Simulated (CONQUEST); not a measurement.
**Worked estimates from a calculation on BP (F-43m, 8 atoms in the cell; from Materials Project mp-1479)**

```yaml
crystal:
  lattice:
    - [4.53214, 0.00000, 0.00000]
    - [0.00000, 4.53214, 0.00000]
    - [0.00000, 0.00000, 4.53214]
  atoms:
    - { symbol: B, position: [0.00000, 0.00000, 0.00000] }
    - { symbol: B, position: [0.00000, 0.50000, 0.50000] }
    - { symbol: B, position: [0.50000, 0.00000, 0.50000] }
    - { symbol: B, position: [0.50000, 0.50000, 0.00000] }
    - { symbol: P, position: [0.25000, 0.25000, 0.75000] }
    - { symbol: P, position: [0.25000, 0.75000, 0.25000] }
    - { symbol: P, position: [0.75000, 0.25000, 0.25000] }
    - { symbol: P, position: [0.75000, 0.75000, 0.75000] }
```

Computed with PBE, numerical atomic orbitals double-zeta with polarisation (the shipped basis), PseudoDojo norm-conserving potentials made for PBE (CONQUEST 1.3).

Main settings: basis = DZP; Diag.MPMeshX, Y, Z = 4 4 4; potentials = PseudoDojo norm-conserving PBE; Grid.GridCutoff = 140 Ha; DM.SolutionMethod = diagon; Diag.kT = 0.0001 Ha; Diag.GammaCentred = true; minE.SCTolerance = 1.0e-06.

The program uses no crystal symmetry, so grid and mesh can part values that symmetry would make equal. The atom-centred basis is finite, which shifts total energies, pressures and gaps against plane waves. The structure comes from a collection of computed structures, made at another level of theory; the collection holds predicted forms beside known ones.

The cell was also run at V = 92.160 Å³ (F = -1076.13480 eV, P = 6.00 GPa) and V = 94.022 Å³ (F = -1076.18385 eV, P = 2.49 GPa), scaled uniformly; the base has V = 93.091 Å³, P = 4.18 GPa and F₀ = -1076.16437 eV.

Task: Check the pressure against the energies, and estimate the bulk modulus and the volume of zero pressure.

Result: P = −dF/dV ≈ −(-0.04905 eV)/(1.862 Å³) = 0.02634 eV/Å³; times 160.218 GPa per eV/Å³ this is 4.22 GPa, against 4.18 GPa from the stress tensor. B = −V dP/dV ≈ −93.091 × (-3.51 GPa)/(1.862 Å³) = 175 GPa at this volume. The curvature of the energies, B = V (F₊ + F₋ − 2F₀)/(ΔV/2)², gives 174 GPa. To first order the pressure vanishes at V0 ≈ V(1 + P/B) = 95.31 Å³, so all lengths change by about 0.79 %. Shape and fractional positions were held, which usually makes B too large where they are free.
